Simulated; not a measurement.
BeTe (rock salt), relaxed with PBE (plane waves, PAW): a = 5.3601 Å, b = 5.3601 Å, c = 5.3601 Å, α = 90.00°, β = 90.00°, γ = 90.00°.

| Quantity | Value |
|---|---|
| ΔH_f (eV/atom) | 0.15 |
| B₀ by P(V) fit (GPa) | 66.8 |

Question: The same phase is relaxed and computed with r²SCAN in the same code. What are the cell and these values now?

Answer: a = b = c = 5.371 Å, α = β = γ = 90.00°.

ΔH_f (eV/atom): 0.12
B₀ by P(V) fit (GPa): 67.8

Typed or built starts, not in the databases checked: BeTe, rock salt. All cells were relaxed under the symmetry of their starts (and spin orders); stability against distortions was not tested throughout. Scalar-relativistic: spin–orbit coupling is off unless named, which matters more the heavier the elements.

Potentials: the earlier of the program's two PAW sets.

The program is a plane-wave DFT code.

Formation energies count from the lowest solids of the elements computed at the same level, not from gases.
